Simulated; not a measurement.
Data:

Mn3ZnN:
```yaml
crystal:
  lattice:
    - [3.95151, 0.00000, 0.00000]
    - [0.00000, 3.95151, 0.00000]
    - [0.00000, 0.00000, 3.95151]
  atoms:
    - { symbol: Mn, position: [0.00000, 0.50000, 0.50000] }
    - { symbol: Mn, position: [0.50000, 0.00000, 0.50000] }
    - { symbol: Mn, position: [0.50000, 0.50000, 0.00000] }
    - { symbol: Zn, position: [0.00000, 0.00000, 0.00000] }
    - { symbol: N, position: [0.50000, 0.50000, 0.50000] }
```
The run is spin-polarised, in the one order tried: ferromagnetic.

This is the r²SCAN-relaxed structure.

Question: All from plane-wave PAW r²SCAN, unless another level is named. Give the Bader charges.

Answer: Mn +0.73, Zn -0.48, N -1.70 e.

Space group Pm-3m (anti-perovskite). The workflow started from an entry of the Crystallography Open Database (COD). Whether it is the stable phase at ambient conditions was not checked. The r²SCAN relaxation kept the symmetry of its start; its stability against distortions is not shown here. The final state is ferromagnetic, the only order run, not a proven ground state. Other orbital occupations within this spin state were not tried. No Hubbard U is applied. For itinerant 3d metals, meta-GGAs of the SCAN family and hybrids are commonly reported to give too large moments.

Potentials: the later of the program's two PAW sets.
